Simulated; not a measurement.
CsCaH3 (cubic perovskite, Pm-3m) under volume change, the unnamed program at the PBEsol level (PAW), scaled uniformly.

```
V (Å³/atom)  E − E(relaxed) (meV/atom)  P (GPa)  gap on the k-mesh (eV)
-----------  -------------------------  -------  ----------------------
17.037                            13.8     2.83                    2.72
17.599                               …        …                       …
18.160                             1.4     0.81                    2.84
18.722                             0.0     0.00                    2.88
19.284                             1.3    -0.71                    2.92
19.845                             4.8    -1.32                    2.96
20.407                               …        …                       …
```

Task: Some entries are withheld; supply them.

Result: 
- 17.599, E − E(relaxed) (meV/atom): 5.8
- 17.599, P (GPa): 1.75
- 17.599, gap on the k-mesh (eV): 2.78
- 20.407, E − E(relaxed) (meV/atom): 10.4
- 20.407, P (GPa): -1.85
- 20.407, gap on the k-mesh (eV): 2.99

Task: What does a third-order Birch–Murnaghan fit give for V₀, B₀ and B′?

Result: V₀ = 18.72 Å³/atom, B₀ = 25.2 GPa, B′ = 3.7.

Task: How does the gap respond to pressure near equilibrium?

Result: dE_g/d ln V ≈ 1.5 eV, so dE_g/dP = −(dE_g/d ln V)/B₀ ≈ -58 meV/GPa (for the gap sampled on this mesh).

The first step of the workflow began from a Materials Project structure, measured or hypothetical; the Crystallography Open Database copy checked does not list it. Its standing as an ambient phase is unchecked. The PBEsol relaxation kept the symmetry of its start; whether a distortion lowers the energy is not shown. Spin–orbit coupling is left out wherever it is not named.

Potentials: the later of the program's two PAW sets.
